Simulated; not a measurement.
PrSb:
```yaml
crystal:
  lattice:
    - [0.00000, 3.14494, 3.14494]
    - [3.14494, 0.00000, 3.14494]
    - [3.14494, 3.14494, 0.00000]
  atoms:
    - { symbol: Sb, position: [0.50000, 0.50000, 0.50000], spin: -0.2 }
    - { symbol: Pr, position: [0.00000, 0.00000, 0.00000], spin: 2.1 }
```

Relaxed with PBEsol.

### Question
Which orbitals make up the states near the Fermi level in DFT-PBEsol with PAW potentials?

### Answer
Within 0.5 eV of the Fermi level: Pr 4f 92 %. Projections are on Löwdin-orthogonalised atomic valence shells; empty p or d shells of many metals are not among them.

### Question
Tabulate the density of states.

### Answer
States/eV per cell of 2 atoms, in 0.25 eV bins, energy from the Fermi level.

```tsv
E (eV)	total	Pr 4f	Sb 5p	Pr 5d
-7.85	0.74	0.02	0.00	0.07
-7.60	0.00	0.00	0.00	0.00
-7.35	0.00	0.00	0.00	0.00
-7.10	0.00	0.00	0.00	0.00
-6.85	0.00	0.00	0.00	0.00
-6.60	0.00	0.00	0.00	0.00
-6.35	0.00	0.00	0.00	0.00
-6.10	0.00	0.00	0.00	0.00
-5.85	0.00	0.00	0.00	0.00
-5.60	0.00	0.00	0.00	0.00
-5.35	0.00	0.00	0.00	0.00
-5.10	0.00	0.00	0.00	0.00
-4.85	0.00	0.00	0.00	0.00
-4.60	0.00	0.00	0.00	0.00
-4.35	0.00	0.00	0.00	0.00
-4.10	0.00	0.00	0.00	0.00
-3.85	0.00	0.00	0.00	0.00
-3.60	0.02	0.00	0.01	0.01
-3.35	0.33	0.00	0.16	0.11
-3.10	0.68	0.01	0.35	0.22
-2.85	1.34	0.03	0.71	0.40
-2.60	1.60	0.04	0.88	0.44
-2.35	1.61	0.05	0.94	0.39
-2.10	1.07	0.04	0.65	0.24
-1.85	0.81	0.03	0.55	0.14
-1.60	5.12	0.13	2.91	1.89
-1.35	4.79	0.29	2.56	1.81
-1.10	2.87	0.34	1.47	0.98
-0.85	2.08	0.44	1.02	0.57
-0.60	1.20	0.32	0.59	0.26
-0.35	0.45	0.12	0.20	0.12
-0.10	8.89	8.40	0.08	0.36
0.15	3.52	3.12	0.11	0.26
0.40	10.12	9.56	0.11	0.39
0.65	5.72	4.96	0.20	0.51
0.90	1.44	0.85	0.12	0.46
1.15	3.24	2.59	0.15	0.45
1.40	12.41	11.40	0.16	0.77
1.65	8.07	7.03	0.15	0.82
1.90	4.81	3.99	0.17	0.60
```

Space group Fm-3m (rock salt). The workflow started from an entry of the Crystallography Open Database (COD). Whether it is the stable phase at ambient conditions was not checked. Symmetry was held in the PBEsol relaxation; its stability against distortions is not shown here. Spin order of the final state: ferromagnetic, the only order run, not a proven ground state. The cell computed holds one magnetic atom, so no antiferromagnetic order was within reach. Caveat: open 4f shells can settle in a state that is not the lowest. Other orbital occupations within this spin state were not tried. No Hubbard U is applied. Spin–orbit coupling is left out wherever it is not named.

Potentials: the later of the program's two PAW sets.
